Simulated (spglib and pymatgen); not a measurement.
Input:

```
CELL_PARAMETERS angstrom
      4.20266     0.00000     0.00000
      0.00000     4.20266     0.00000
      0.00000     0.00000     4.20266
ATOMIC_POSITIONS crystal
  La 0.00000 0.00000 0.00000
  Pd 0.50000 0.00000 0.50000
  Pd 0.00000 0.50000 0.50000
  Pd 0.50000 0.50000 0.00000
```

Q: Find the space group, the conventional cell and the occupied Wyckoff positions.

A: Cubic, point group m-3m, Pearson symbol cP4, Cu3Au type structure; the primitive cell holds 4 atoms. Sites, in one of the equivalent choices of origin:

Space group Pm-3m (No. 221); a = 4.203 Å, b = 4.203 Å, c = 4.203 Å, α = 90.00°, β = 90.00°, γ = 90.00°

```json
[
 {"atom": "La", "site": "1a", "symmetry": "m-3m", "x": "0.0000", "y": "0.0000", "z": "0.0000"},
 {"atom": "Pd", "site": "3c", "symmetry": "4/mm.m", "x": "0.0000", "y": "0.5000", "z": "0.5000"}
]
```

Coordinates from mp-674 of the Materials Project (computed, not measured). (spglib and pymatgen; tolerance 0.01 Å.)
